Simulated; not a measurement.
Ce:
Space group Fm-3m (No. 225); a = 4.521 Å, b = 4.521 Å, c = 4.521 Å, α = 90.00°, β = 90.00°, γ = 90.00°

| atom | site | symmetry | x | y | z |
|---|---|---|---|---|---|
| Ce | 4a | m-3m | 0.0000 | 0.0000 | 0.0000 |
(The calculation used a cell of 1 atom; values per cell refer to that cell.)

A property workflow with LDA (plane waves, PAW), all on one shared machine, so costs are rough. They are CPU times relative to one bare SCF run on the 16×16×16 mesh, and much of their spread comes from the meshes listed.

```json
[
 {"step": "first relaxation (coarse mesh)", "k-mesh, cutoff": "11×11×11, 420 eV", "relative cost": "10"},
 {"step": "final relaxation", "k-mesh, cutoff": "16×16×16, 420 eV", "relative cost": "4"},
 {"step": "SCF, bands and DOS", "k-mesh, cutoff": "16×16×16, 420 eV", "relative cost": "3"},
 {"step": "elastic tensor (finite strains)", "k-mesh, cutoff": "33×33×33, 420 eV", "relative cost": "100"},
 {"step": "six volumes for the equation of state", "k-mesh, cutoff": "16×16×16, 420 eV", "relative cost": "6"}
]
```

Two routes to the bulk modulus. The equation of state gives 56.6 GPa at cost 6; the elastic tensor gives K_Reuss = 55.7 GPa at cost 100, with the shear constants besides. The equation of state is cheaper, in part as the elastic run took a denser mesh. The moduli differ by 1.6 %.

The LDA relaxation kept the symmetry of its start. The workflow began spin-polarised and lost its moments. The 4f shell is in the valence. No Hubbard U is applied. As this level gives no gap, shear constants depend on the k-mesh and smearing (Fermi–Dirac, 0.1 eV here). Spin–orbit coupling is left out wherever it is not named.

Potentials: the later of the program's two PAW sets.
